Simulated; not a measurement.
The relaxed structure here is a generated cell of Pt: the first start was made by placing the elements on the sites of a structure type, and the end was not matched to a known phase here, so it may be hypothetical. Known forms of Pt include space group No. 225.

A relaxed structure of Pt. Space group I4/mmm (No. 139), AFLOW prototype A_tI2_139_a (A_a). Computed with PBE (plane waves to 420 eV, PAW, scalar-relativistic).

```xyz
1
Lattice="-1.6995 1.6995 1.3689 1.6995 -1.6995 1.3689 1.6995 1.6995 -1.3689" Properties=species:S:1:pos:R:3 pbc="T T T"
Pt     0.0000     0.0000     0.0000
```

Volume per atom: 15.82 Å³
Band gap: no gap (metallic)
Density of states at the Fermi level: about 1.1 states/eV/atom (0.05 eV Fermi–Dirac broadening, 22×22×22 k-mesh)
Shortest distances: Pt–Pt 2.74 Å
k-mesh: 22×22×22

No spin polarisation in the result.

The run could not lose the symmetry of its start, so the end can be a saddle point.

It was reached from a disturbed copy of a Fd-3m (No. 227) cell (diamond type), against which it lies -1.07 eV/atom.
